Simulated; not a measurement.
**Property card for two-dimensional WP4Si2**

WP₄Si₂:
```
CELL_PARAMETERS angstrom
      3.47769     0.00000     0.00000
     -1.73885     3.01177     0.00000
      0.00000     0.00000    45.00000
ATOMIC_POSITIONS crystal
  P  0.33333 0.66667 0.39590
  Si 0.66667 0.33333 0.41858
  P  0.66667 0.33333 0.46841
  W  0.00000 0.00000 0.50000
  P  0.66667 0.33333 0.53159
  Si 0.66667 0.33333 0.58142
  P  0.33333 0.66667 0.60410
```
The layer is periodic in x and y and isolated along z.

Method: the unnamed program at the PBE level (PAW). Lattice and atoms are relaxed at this level; other levels are named.

**Structure**

```yaml
In-plane lattice: a = 3.478 Å
distance_between_the_outermost_nuclei: 9.37 Å
```

**Electronic structure**

```yaml
band_gap: 0.52 eV (direct)
valence_band_maximum: at K
conduction_band_minimum: at K
Ionisation potential (Kohn–Sham): 5.06 eV
Electron affinity (Kohn–Sham): 4.54 eV
Electron effective mass, in the valley at K: 0.18 mₑ
Hole effective mass, in the valley at K: 0.22 mₑ
Electron effective mass with spin–orbit coupling, in the valley at K: 0.094 mₑ
Hole effective mass with spin–orbit coupling, in the valley at K: 0.10 mₑ
Gap with spin–orbit coupling: 0.28 eV
```

Space group P-6m2 (MA2Z4 (prismatic core, outer Z over the empty site)-type). The layer was typed in or built on a layer type; whether it exists free-standing was not checked. The cell was relaxed with PBE under the symmetry of its start; its stability against distortions is not shown here. No spin polarisation was allowed. Spin–orbit coupling is left out wherever it is not named.

Potentials: the later of the program's two PAW sets.
